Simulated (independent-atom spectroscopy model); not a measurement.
# Electron backscattering and penetration of HgH₆I₃NO

Material: HgH₆I₃NO, density 4.204 g/cm³ (from a DFT-relaxed cell). Monte Carlo simulation with 6000 electron tracks, free-atom Dirac elastic cross sections and the Joy-Luo stopping power; no straggling, secondaries or channelling.

Beam tilt 45° from the normal.

```
beam (keV)  backscatter coefficient  mean exit energy / beam energy  depth holding 99 % of tracks (nm)  median deposition depth (nm)  radius holding 90 % of exits (nm)
         3                     0.46                            0.73                                120                            31                                 67
         5                     0.47                            0.75                                250                            67                                140
         7                     0.49                            0.76                                420                           110                                230
```

Run: 0.44 s of CPU time on 1 thread of Intel(R) Xeon(R) Processor @ 2.60GHz (shared host), peak memory 0.87 GiB.
